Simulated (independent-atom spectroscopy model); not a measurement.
Peak areas are calculated for a homogeneous solid (computed cross sections, dipole angular factors, TPP-2M paths, tabulated binding energies of the elements, no chemical shifts). The TPP-2M gap parameter is set to 0, which shortens the paths if the solid is an insulator. At this photon energy non-dipole terms are ignored and TPP-2M is extrapolated. Listed are full shells bound by more than 14 eV, with kinetic energy above 150 eV and area above 1 % of the strongest (a doublet is listed only if both partners pass the cuts on binding and kinetic energy, and then whole if its stronger partner passes 1 %); Auger lines and the 2s levels of N, O and F are left out, and shallow levels are bands in real solids. Conditions: photon energy 2984.3 eV, 54.7° between source and analyser; density 4.376 g/cm³.

Problem. Which composition gives this spectrum?

| binding energy (eV) | relative intensity |
| --- | --- |
| 22.7 | 2.1 |
| 48.9 | 4.7 |
| 50.6 | 3.4 |
| 77.5 | 18.7 |
| 79.8 | 13.3 |
| 123.0 | 11.3 |
| 161.3 | 25.6 |
| 172.4 | 13.5 |
| 186.0 | 3.6 |
| 232.3 | 12.2 |
| 532.0 | 4.8 |
| 619.3 | 27.9 |
| 630.8 | 19.6 |
| 726.6 | 100.0 |
| 740.5 | 70.3 |
| 875.0 | 30.1 |
| 931.0 | 15.4 |
| 1003.0 | 96.7 |
| 1071.0 | 48.8 |
| 1072.0 | 11.6 |
| 1211.0 | 35.3 |

In this model the signal per atom, relative to the largest, is 1.00 for the peak at 726.6, 0.904 for the peak at 875.0, 0.144 for the peak at 532.0.

A. CsIO₄
B. Cs₂I₃O₂
C. Cs₃IO
D. CsIO₃

Solution. C. Assignments: 22.7 Cs 5s, 48.9 I 4d5/2, 50.6 I 4d3/2, 77.5 Cs 4d5/2, 79.8 Cs 4d3/2, 123.0 I 4p, 161.3 Cs 4p3/2, 172.4 Cs 4p1/2, 186.0 I 4s, 232.3 Cs 4s, 532.0 O 1s, 619.3 I 3d5/2, 630.8 I 3d3/2, 726.6 Cs 3d5/2, 740.5 Cs 3d3/2, 875.0 I 3p3/2, 931.0 I 3p1/2, 1003.0 Cs 3p3/2, 1071.0 Cs 3p1/2, 1072.0 I 3s, 1211.0 Cs 3s. Intensity over signal per atom gives Cs 100.0/1.00 ≈ 100, I 30.1/0.904 ≈ 33, O 4.8/0.144 ≈ 33, in the ratio 3 : 1 : 1.
